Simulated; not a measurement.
Relaxed IrO2 (rutile):

```
IrO2
1.0
    4.52926     0.00000     0.00000
    0.00000     4.52926     0.00000
    0.00000     0.00000     3.17980
Ir O
2 4
Direct
  0.00000   0.00000   0.00000
  0.50000   0.50000   0.50000
  0.30843   0.30843   0.00000
  0.80843   0.19157   0.50000
  0.19157   0.80843   0.50000
  0.69157   0.69157   0.00000
```

Computed with PBE (plane waves to 420 eV, PAW, scalar-relativistic). k mesh 8×8×12 (Γ-centred), Fermi-Dirac smearing 0.05 eV. With partly filled bands, energies and forces of such displacements shift with the k mesh and the smearing. IrO2 is run without spin polarisation and with no Hubbard U. IrO2 was relaxed with its symmetry unable to fall. Spin-orbit coupling is left out, though Ir is heavy.

One atom of the cell was then moved (with its periodic images), all else fixed, and the forces (eV/Å) came out as:

```csv
atom,Fx,Fy,Fz
Ir1,-12.245,-12.245,0.000
Ir2,1.051,1.051,0.000
O3,9.010,9.010,0.000
O4,1.072,0.538,0.000
O5,0.538,1.072,0.000
O6,0.575,0.575,0.000
```

### Question
Which atom was moved, and by which vector (Å)?

### Answer
Ir1, by (0.25, 0.25, 0.00), 0.35 Å in all.

(A displaced cell: forces are minus the slopes of the energy, force constants its curvatures, and phonons follow from these.)
